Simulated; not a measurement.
A starting guess for SiW:

```xyz
2
Lattice="0.0000 2.7279 2.7279 2.7279 0.0000 2.7279 2.7279 2.7279 0.0000" Properties=species:S:1:pos:R:3 pbc="T T T"
Si     0.0000     0.0000     0.0000
W      2.7279     2.7279     2.7279
```

Question: What pressure does plane-wave PAW PBE find here?

Answer: -27.3 GPa.

Question: Cell and atoms are relaxed under the start's symmetry. What changes?

Answer: The volume shrinks by 21.8 % and the energy changes by -470 meV/atom; space group Fm-3m. Structure at the end of this first relaxation, on a coarse k-mesh:
```xyz
2
Lattice="0.0000 2.5133 2.5133 2.5133 0.0000 2.5133 2.5133 2.5133 0.0000" Properties=species:S:1:pos:R:3 pbc="T T T"
Si     0.0000     0.0000     0.0000
W      2.5133     2.5133     2.5133
```

The cell is a constructed one: a structure type filled with these elements; neither database checked (COD, Materials Project) lists it. Its standing as an ambient phase is unchecked. The cell was relaxed with PBE under the symmetry of its start; whether a distortion lowers the energy is not shown. The run is not spin-polarised. Scalar-relativistic: spin–orbit coupling is off unless named, which matters more the heavier the elements.

Potentials: the later of the program's two PAW sets.
